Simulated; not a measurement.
CeP₂Ru₂ in space group I4/mmm (No. 139; Ce on 2a, P on 4e, Ru on 4d), plane-wave PAW r²SCAN, all energies at zero smearing, with the estimated change up to a 700 eV cutoff added, with one set of potentials and settings (totals compare only within such a set). Cell of 5 atoms (1 Ce, 2 P, 2 Ru): -19895.023 eV.

| element | reference phase | E (eV/atom) |
|---|---|---|
| Ce | Fm-3m, 1 atoms in the cell | -6589.7028 |
| P | Cmce, 4 atoms in the cell | -759.1646 |
| Ru | P6_3/mmc, 2 atoms in the cell | -5890.7039 |

Formation energy per atom, worked out: (-19895.023 − 1×(-6589.7028) − 2×(-759.1646) − 2×(-5890.7039))/5 = -1.117 eV/atom (-108 kJ per mol of atoms), at 0 K, without zero-point energy or fitted corrections.

The first step of the workflow began from a Materials Project structure, measured or hypothetical; the Crystallography Open Database copy checked does not list it. Whether it is the stable phase at ambient conditions was not checked. The cell was relaxed with r²SCAN under the symmetry of its start; whether a distortion lowers the energy is not shown. Magnetic state: ferromagnetic, the only order run, not a proven ground state. The 4f shell is in the valence, and the state reached may lie above the lowest one. Other orbital occupations within this spin state were not tried. No Hubbard U is applied. The references are the lowest solids computed at this level, not always the standard phases. The Ce reference is fcc cerium run without spin polarisation, at 25.3 Å³ per atom (the collapsed, α-like state); a magnetic state of it may lie lower, which would make the formation energy less negative. Scalar-relativistic: spin–orbit coupling is off unless named, which matters more the heavier the elements.

Potentials: the later of the program's two PAW sets.
